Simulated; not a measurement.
## ThPb

Level of theory: DFT, LDA, scalar-relativistic, no spin polarisation; plane waves to 420 eV with PAW datasets, 10×10×10 k-mesh, Gaussian smearing of 0.05 eV. The datasets are the program's generated set soft_2.

```cif
data_structure
_symmetry_space_group_name_H-M 'P 1'
_symmetry_Int_Tables_number 1
_cell_length_a 6.2907
_cell_length_b 6.2907
_cell_length_c 6.2907
_cell_angle_alpha 136.900
_cell_angle_beta 136.900
_cell_angle_gamma 62.592
_cell_volume 114.80
loop_
_atom_site_label
_atom_site_type_symbol
_atom_site_fract_x
_atom_site_fract_y
_atom_site_fract_z
_atom_site_occupancy
Th1 Th 0.00000 0.00000 0.00000 1
Th2 Th 0.75000 0.25000 0.50000 1
Pb1 Pb 0.50000 0.50000 0.00000 1
Pb2 Pb 0.25000 0.75000 0.50000 1
```

The chain of runs began from a cell as deposited in COD, expanded in volume. The relaxation kept the space group but changed the cell's proportions, one axis by 4 % at equal volume, so the results may not describe the measured structure. The database's entry of this formula in the relaxed cell's space group, I4_1/amd, has axes of 4.545 × 4.545 × 11.288 Å and 29.15 Å³/atom (1961), the relaxed one 4.621 × 4.621 × 10.751 Å and 28.70.

Path: Γ–X–P–N–Γ–M–S | S0–Γ | X–R | G–M, with Γ = (0.000, 0.000, 0.000), X = (0.000, 0.000, 0.500), P = (0.250, 0.250, 0.250), N = (0.000, 0.500, 0.000), M = (0.500, 0.500, -0.500), S = (0.296, 0.704, -0.296), S0 = (-0.296, 0.296, 0.296), R = (-0.092, 0.092, 0.500), G = (0.500, 0.500, -0.092) in reciprocal vectors of the calculation's cell.

**Question.** Is it a metal or an insulator, and if it has a gap, where are the band edges on this path?

**Answer.** A metal: bands cross the Fermi level.

Bands as a text map, energy in eV from the Fermi level (dashes), each leg drawn with the same width:
```
  3.71 | *    *    ******         **       *** * ****    **          ********
  3.43 |*     *****     **  ******  ***** *  **     **     ***************   
  3.14 |    ** ***************    *   ***** * ******* ****  *******   *  *** 
  2.86 |*****            ********************* ***** *******    ******    ***
  2.57 |********************************* ***********************************
  2.29 | **************************   ********************  *****************
  2.00 |*********      ****************      ******************************  
  1.71 |*********      ****************************** ***********************
  1.43 |    *************** ***   **   ****  *********** ** *************    
  1.14 |***** *        ***********************  ***** ******          ** ****
  0.86 |* *****    ******** ****  * ******    ***    *  *  *          ****   
  0.57 |****    ***      *************  ***  **     * ******    ******   **  
  0.29 | ***** *           *****  **  *   ***    *** ****   ****          ***
  0.00 |--*******--------------***---**-----**-**-******--*-****-------------
 -0.29 |***      ****     *     *   *  *  ********  *     **    ***        **
 -0.57 |             *** *       *** ** **    ** ***    ***        ***    *  
 -0.86 | *              *        * *   *       **       ***           *  *   
 -1.14 |**              ***     *** *******      *** *******           **    
 -1.43 | *             **  ** **   *  *    ***********    *               ***
 -1.71 | ***  ********** **  * *  *    ****   **         *  **************   
 -2.00 |  * ***           **  *  **     ****** **       **                 **
 -2.29 |      *********    ***  *      *     *  *      *    ***           *  
 -2.57 |  *   *        *    **** *    *          ***  * *      ******    *   
 -2.86 |******          *         ****        *   **** * ***         *  *    
 -3.14 |   **            *      **                  ***               **     
 -3.43 |                  *    **              *        *                    
 -3.71 |                   *****                *      *                     
 -4.00 |                                                                     
        Γ      X      P      N      Γ      M      SS       ΓX      RG       M
```

No spin–orbit coupling, a notable omission for heavy elements.

Timing: the LDA single point behind this (4 atoms in its input) needed 57 s of wall time on 4 threads of Arm Neoverse N1, with a peak memory of 1.2 GiB. Launch command: `dft run input.yaml --threads 4 --pin off --max-ram 4096MiB --backend cpu --events-out ev --progress --plain --runs-dir out`. The host was shared, so the time is rough. The program was a development build.
